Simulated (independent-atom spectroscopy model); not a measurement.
Calculated for a thin film: kinematic factor at the mean atomic weight, Rutherford cross section in the laboratory frame with L'Ecuyer screening, area = atoms × cross section. Energy loss, isotope splitting and nuclear resonances are left out, resolution is ideal, and atoms about as light as the ion give no peak. Conditions: 2 MeV ⁴He ions, scattering angle 165°.

**Question.** Which composition gives this spectrum?

```csv
energy (keV),relative intensity
1221,7.7
1820,70.7
1852,100.0
```

In this model the signal per atom, relative to the largest, is 0.0385 for the peak at 1221, 0.707 for the peak at 1820, 1.00 for the peak at 1852.

A. Er₂TlS₂
B. Er₂TlS
C. ErTlS₂
D. Er₂Tl₃S₄

**Answer.** C. Assignments: 1221 S, 1820 Er, 1852 Tl. Intensity over signal per atom gives S 7.7/0.0385 ≈ 200, Er 70.7/0.707 ≈ 100, Tl 100.0/1.00 ≈ 100, in the ratio 2 : 1 : 1.
